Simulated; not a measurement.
GaSb (rock salt, Fm-3m) at seven volumes, the unnamed program at the PBEsol level (PAW), scaled uniformly. One row is withheld.

```csv
V (Å³/atom),P (GPa)
21.023,7.69
21.716,4.66
22.409,2.13
23.102,0.00
23.795,-1.75
24.488,?
25.181,-4.51
```

Question: Fit the shown pressures and predict the withheld one.

Answer: P = (3/2)B₀(x^(7/2) − x^(5/2))[1 + (3/4)(B′ − 4)(x − 1)] with x = (V₀/V)^(2/3). Least squares on the six rows gives V₀ = 23.106 Å³/atom, B₀ = 64.6 GPa, B′ = 4.88. At V = 24.488, x = 0.9620 and P = -3.26 GPa. The run itself gave -3.25 GPa.

The start of the workflow was typed in or built on a structure type; neither database checked (COD, Materials Project) lists it. It is not the phase usual at ambient conditions (space group No. 216). The PBEsol relaxation kept the symmetry of its start; of distortions, only those at the zone centre were tested. Spin–orbit coupling is left out wherever it is not named.

Potentials: the earlier of the program's two PAW sets. The files were generated under PBE; for other functionals the program regenerates the frozen cores, and for LDA and PBEsol the local potential too.
